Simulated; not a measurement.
Input and command of a calculation (plane waves; scalar-relativistic PAW potentials unless the input names others):

```yaml
crystal:
  lattice:
    - [-2.3796224169, 2.3796224169, 5.6912323679]
    - [2.3796224169, -2.3796224169, 5.6912323679]
    - [2.3796224169, 2.3796224169, -5.6912323679]
  atoms:
    - { symbol: Sn, position: [0.0, 0.0, 0.0] }
    - { symbol: Bi, position: [0.5, 0.5, 0.0] }
    - { symbol: Bi, position: [0.25, 0.75, 0.5] }
    - { symbol: Bi, position: [0.75, 0.25, 0.5] }
basis:
  ecutwfc: 420
kpoints:
  mp_grid: { grid: [12, 12, 12] }
hamiltonian:
  xc: PBE-sol
scf:
  occupations: { method: gaussian, width: 0.1 }
  max_iter: 100
output:
  forces: true
  eigenvalues: true
  stress: true
```

```bash
dft run input.yaml --threads 1 --pin off --max-ram 2560MiB --backend cpu --events-out ev --progress --plain --runs-dir out
```

Will this input run?

The program refuses it, because of an unknown functional (hamiltonian.xc: "pbe" → "PBE-sol"; the functional meant is spelt pbesol). With the sound run's settings it is accepted.

Abridged log:
```
Error: YAML parse error: error: line 16 column 7: hamiltonian.xc: unknown variant `PBE-sol`, expected one of `lda`, `lda-pw`, `pw92`, `pbe`, `pbesol`, `rpbe`, `revpbe`, `blyp`, `pbe0`, `revpbe0`, `b3lyp`, `b3lyp5`, `hse06`, `wpbeh`, `hiss`, `lc_wpbe`, `cam_b3lyp`, `hf`, `r2scan`, `r2scanh`, `r2scan0`, `r2scan50`
  --> <input>:16:7
   |
14 |   mp_grid: { grid: [12, 12, 12] }
15 | hamiltonian:
16 |   xc: PBE-sol
   |       ^ hamiltonian.xc: unknown variant `PBE-sol`, expected one of `lda`, `lda-pw`, `pw92`, `pbe`, `pbesol`, `rpbe`, `revpbe`, `blyp`, `pbe0`, `revpbe0`, `b3lyp`, `b3lyp5`, `hse06`, `wpbeh`, `hiss`, `lc_wpbe`, `cam_b3lyp`, `hf`, `r2scan`, `r2scanh`, `r2scan0`, `r2scan50`
17 | scf:
18 |   occupations: { method: gaussian, width: 0.1 }
   |
```